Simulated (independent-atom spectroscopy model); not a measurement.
Calculated for a thin film: kinematic factor at the mean atomic weight, Rutherford cross section in the laboratory frame with L'Ecuyer screening, area = atoms × cross section. Energy loss, isotope splitting and nuclear resonances are left out, resolution is ideal, and atoms about as light as the ion give no peak. Conditions: 2.3 MeV ⁴He ions, scattering angle 120°.

Q: Which composition gives this spectrum?

```
energy (keV)  relative intensity
        1468                 1.7
        1578                18.2
        1914                 9.3
        2109               100.0
```

In this model the signal per atom, relative to the largest, is 0.0512 for the peak at 1468, 0.0781 for the peak at 1578, 0.278 for the peak at 1914, 1.00 for the peak at 2109.

A. La₃Al₂ZnS₁₄
B. La₃Al₂ZnS₉
C. La₃AlZnS₇
D. La₃Al₃ZnS₅

A: C. Assignments: 1468 Al, 1578 S, 1914 Zn, 2109 La. Intensity over signal per atom gives Al 1.7/0.0512 ≈ 33, S 18.2/0.0781 ≈ 230, Zn 9.3/0.278 ≈ 33, La 100.0/1.00 ≈ 100, in the ratio 1 : 7 : 1 : 3.
